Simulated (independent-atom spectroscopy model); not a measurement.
Simulated: angle-resolved photoelectron peak ratio of a uniform film on a substrate, with effective attenuation lengths from TPP-2M inelastic mean free paths (nominal band gaps) corrected for elastic scattering by the single-scattering albedo, Dirac-Hartree-Slater cross sections, magic-angle geometry in the dipole approximation. Angles are from the surface normal. Film CdTe (5.56 g/cm³) on SiO₂ (2.2 g/cm³), photon energy 5414.7 eV, peaks Te 2p3/2 (film) and Si 1s (substrate).

Attenuation lengths: 1.78 nm for the film peak in the film, 5.01 nm for the substrate peak in the film and 8.08 nm in the substrate.

Problem. The model is R = R∞·[1 − exp(−d/(L_f cos θ))]/exp(−d/(L_s cos θ)), with L_f and L_s the lengths of the film and substrate peaks in the film, and R∞ = 1.078 the ratio of the two bulk signals. How thick is the film?

| emission angle (°) | film/substrate ratio |
| --- | --- |
| 0 | 1.44 |
| 10 | 1.46 |
| 20 | 1.53 |
| 30 | 1.66 |
| 40 | 1.88 |
| 45 | 2.04 |
| 50 | 2.26 |
| 55 | 2.56 |

Solution. d = 2.7 nm. At normal emission 1 − exp(−d/L_f) = 0.780 and exp(−d/L_s) = 0.584, which gives R ≈ 1.44.
